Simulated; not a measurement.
A starting guess for KBr:

```xyz
2
Lattice="0.0000 3.2923 3.2923 3.2923 0.0000 3.2923 3.2923 3.2923 0.0000" Properties=species:S:1:pos:R:3 pbc="T T T"
K      0.0000     0.0000     0.0000
Br     3.2923     3.2923     3.2923
```

What pressure does DFT-PBEsol with PAW potentials find here?

-0.2 GPa.

Cell and atoms are relaxed under the start's symmetry. What changes?

The volume shrinks by 1.6 % and the energy changes by 0 meV/atom; space group Fm-3m. Structure at the end of this first relaxation, on a coarse k-mesh:
```xyz
2
Lattice="0.0000 3.2749 3.2749 3.2749 0.0000 3.2749 3.2749 3.2749 0.0000" Properties=species:S:1:pos:R:3 pbc="T T T"
K      0.0000     0.0000     0.0000
Br     3.2749     3.2749     3.2749
```

Symmetry was held in the PBEsol relaxation.

Potentials: the later of the program's two PAW sets.
